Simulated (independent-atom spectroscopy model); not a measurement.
X-ray reflectivity of GaP / SrTiO₃ / Si

Simulated: specular X-ray reflectivity by Parratt recursion with Névot-Croce roughness and Henke factors; no beam divergence or background; θ is the grazing angle of incidence, not 2θ. Photon energy 17479.3 eV; layers from the top.

```csv
layer,density (g/cm³),thickness (nm),roughness of its top (nm)
GaP,3.58,6.02,0.75
SrTiO₃,4.97,1.88,0.19
Si,2.33,substrate,0.54
```

(θ (°), log₁₀ R): (0.100, -0.06), (0.150, -0.89), (0.200, -1.71), (0.250, -3.18), (0.300, -3.07), (0.350, -2.75), (0.400, -2.90), (0.450, -3.35), (0.500, -4.22), (0.550, -4.50), (0.600, -4.10), (0.650, -4.11), (0.700, -4.37), (0.750, -4.87), (0.800, -5.52), (0.850, -5.71), (0.900, -5.66), (0.950, -5.79), (1.000, -6.05), (1.050, -6.32), (1.100, -6.52), (1.150, -6.62), (1.200, -6.60), (1.250, -6.53), (1.300, -6.50), (1.350, -6.51), (1.400, -6.57), (1.450, -6.64), (1.500, -6.72), (1.550, -6.80), (1.600, -6.88), (1.650, -6.97), (1.700, -7.06), (1.750, -7.15), (1.800, -7.24), (1.850, -7.32), (1.900, -7.41), (1.950, -7.48), (2.000, -7.56), (2.050, -7.63), (2.100, -7.71), (2.150, -7.78), (2.200, -7.85), (2.250, -7.92), (2.300, -7.99), (2.350, -8.06), (2.400, -8.13), (2.450, -8.21), (2.500, -8.28), (2.550, -8.35)

The reflectivity stays below one half from 0.15° on. Away from its ends the grid shows 4 minima deeper than 0.02 in log₁₀ R, and log₁₀ R is -8.4 at 2.55°.
